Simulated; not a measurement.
GaSb (rock salt, Fm-3m), PBEsol (plane waves, PAW), all energies at zero smearing, with the estimated change up to a 700 eV cutoff added, with one set of potentials and settings (totals compare only within such a set). Cell of 2 atoms (1 Sb, 1 Ga): -10151.317 eV.

```json
[
 {"element": "Sb", "reference phase": "R-3m, 2 atoms in the cell", "E (eV/atom)": "-6408.1643"},
 {"element": "Ga", "reference phase": "Cmce, 4 atoms in the cell", "E (eV/atom)": "-3743.2073"}
]
```

Formation energy per atom, worked out: (-10151.317 − 1×(-6408.1643) − 1×(-3743.2073))/2 = 0.027 eV/atom (3 kJ per mol of atoms), at 0 K, without zero-point energy or fitted corrections.

The start of the workflow was typed in or built on a structure type; neither database checked (COD, Materials Project) lists it. It is not the phase usual at ambient conditions (space group No. 216). Symmetry was held in the PBEsol relaxation; of distortions, only those at the zone centre were tested. The references are the lowest solids computed at this level, not always the standard phases. Scalar-relativistic: spin–orbit coupling is off unless named, which matters more the heavier the elements.

Potentials: the earlier of the program's two PAW sets. The files were generated under PBE; for other functionals the program regenerates the frozen cores, and for LDA and PBEsol the local potential too.
